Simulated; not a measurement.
Rb$_{2}$NbF$_{6}$:
```
Rb2NbF6
1.0
    6.15485     0.00000     0.00000
   -3.07742     5.33025     0.00000
    0.00000     0.00000     4.61368
Rb Nb F
2 1 6
Cartesian
  0.00000   3.55350   3.24396
  3.07742   1.77675   1.36972
  0.00000   0.00000   0.00000
  4.67473   0.85455   3.60135
 -1.59730   4.47571   1.01233
  3.07742   3.62116   3.60135
  0.00000   1.70910   1.01233
  1.48012   0.85455   3.60135
  1.59730   4.47571   1.01233
```
The run started spin-polarised and ended ferromagnetic.

Relaxed with r²SCAN. Special points in fractions of this cell's reciprocal vectors: Γ (0.000, 0.000, 0.000); M (0.500, 0.000, 0.000); K (0.333, 0.333, 0.000); A (0.000, 0.000, 0.500); L (0.500, 0.000, 0.500); H (0.333, 0.333, 0.500).

List the band energies nearest the valence-band maximum at these points for DFT-r²SCAN with PAW potentials.

In eV from the valence-band maximum; about four levels below and three above (degenerate sets whole), none deeper than 8.9 eV; points with the same levels are listed once.

```tsv
k	below	above
Γ ↑	-5.64 -5.64 -5.63 -5.50 -0.23	0.78 0.78 3.10
M ↑	-5.71 -5.69 -5.60 -0.19	0.84 0.91 4.10
K ↑	-5.69 -5.69 -5.63 -0.18	0.89 0.89 4.31 4.31
A ↑	-5.66 -5.58 -5.58 -0.08	0.82 0.82 4.41 4.41
L ↑	-5.68 -5.65 -5.55 -0.01	0.81 0.89 4.19
H ↑	-5.74 -5.74 -5.59 -5.59 0.00	0.86 0.86 4.36 4.36
Γ ↓	-5.57 -5.57 -5.54 -5.49	1.19 1.19 2.04
M ↓	-5.66 -5.64 -5.62 -5.56	1.25 1.33 2.11
K ↓	-5.64 -5.61 -5.61 -5.61	1.30 1.30 2.12
A ↓	-5.68 -5.68 -5.65 -5.52 -5.52	1.24 1.24 2.31
L ↓	-5.69 -5.62 -5.59 -5.49	1.24 1.32 2.38
H ↓	-5.68 -5.68 -5.53 -5.53	1.28 1.28 2.39
```

Space group P-3m1. The workflow started from a Materials Project entry (that database holds measured and hypothetical structures alike); the Crystallography Open Database files this formula in space group No. 164, but the cells were not matched. Its standing as an ambient phase is unchecked. The cell was relaxed with r²SCAN under the symmetry of its start; its stability against distortions is not shown here. Spin order of the final state: ferromagnetic, chosen from 4 collinear starts compared on coarse meshes (ties went to the first, and starts can fall back to one state), not a proven ground state. Other orbital occupations within this spin state were not tried. No Hubbard U is applied. Spin–orbit coupling is left out wherever it is not named.

Potentials: the later of the program's two PAW sets.
